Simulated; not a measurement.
## In₂Se₃ (P-1), one atom moved along a line

Level of theory: DFT PBE+D3(BJ), scalar-relativistic, plane waves, PAW. Settings: plane waves to 420 eV, k-mesh 14×14×6 (Γ-centred), Gaussian smearing 0.15 eV. No spin polarisation. Energies are free energies at this smearing, counted from the undisturbed cell; pressure is positive in compression.

Reference structure (relaxed at this level; it needn't be the usual structure):

```
CELL_PARAMETERS angstrom
3.96632 0.00051 -0.00134
1.98200 3.43612 -0.00278
0.01309 0.02221 9.38461
ATOMIC_POSITIONS crystal
In 0.33329 0.33407 0.80214
In 0.66671 0.66593 0.19786
Se 0.00000 0.00000 0.00000
Se 0.33334 0.33179 0.34158
Se 0.66666 0.66821 0.65842
```

Atom 3 (Se) is moved by x along the Cartesian unit vector (0.672, 0.388, -0.630); the cell and all other atoms stay fixed. The cell is metallic on the mesh throughout.

| x (Å) | ΔE (meV/cell) | force along x on the moved atoms (eV/Å) | pressure (GPa) |
| --- | --- | --- | --- |
| -0.3000 | 93.2 | 0.80 | 0.8 |
| -0.1800 | 27.5 | 0.34 | 0.3 |
| 0.0000 | 0.0 | 0.00 | 0.0 |
| 0.2400 | 53.6 | -0.54 | 0.5 |

Cost: 4 runs of about 4.9 core-minutes in all, on AMD EPYC 9R45 (Zen 5) (shared hosts).